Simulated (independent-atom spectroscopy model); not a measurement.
**X-ray reflectivity of La₂O₃ / SiO₂**

Calculated: specular X-ray reflectivity by Parratt recursion with Névot-Croce roughness and Henke factors; no beam divergence or background; θ is the grazing angle of incidence, not 2θ. Photon energy 6930.3 eV; layers from the top.

```csv
layer,density (g/cm³),thickness (nm),roughness of its top (nm)
La₂O₃,5.68,4.34,0.91
SiO₂,2.2,substrate,0.64
```

(θ (°), log₁₀ R): (0.100, -0.05), (0.150, -0.08), (0.200, -0.13), (0.250, -0.27), (0.300, -0.70), (0.350, -0.91), (0.400, -1.09), (0.450, -1.25), (0.500, -1.41), (0.550, -1.56), (0.600, -1.72), (0.650, -1.88), (0.700, -2.04), (0.750, -2.22), (0.800, -2.40), (0.850, -2.59), (0.900, -2.80), (0.950, -3.03), (1.000, -3.28), (1.050, -3.57), (1.100, -3.90), (1.150, -4.31), (1.200, -4.86), (1.250, -5.63), (1.300, -5.51), (1.350, -5.06), (1.400, -4.82), (1.450, -4.69), (1.500, -4.63), (1.550, -4.62), (1.600, -4.63), (1.650, -4.68), (1.700, -4.74), (1.750, -4.82), (1.800, -4.92), (1.850, -5.03), (1.900, -5.16), (1.950, -5.31), (2.000, -5.46), (2.050, -5.64)

The reflectivity stays below one half from 0.3° on. Away from its ends the grid shows 1 minimum deeper than 0.02 in log₁₀ R, and log₁₀ R is -5.6 at 2.05°.
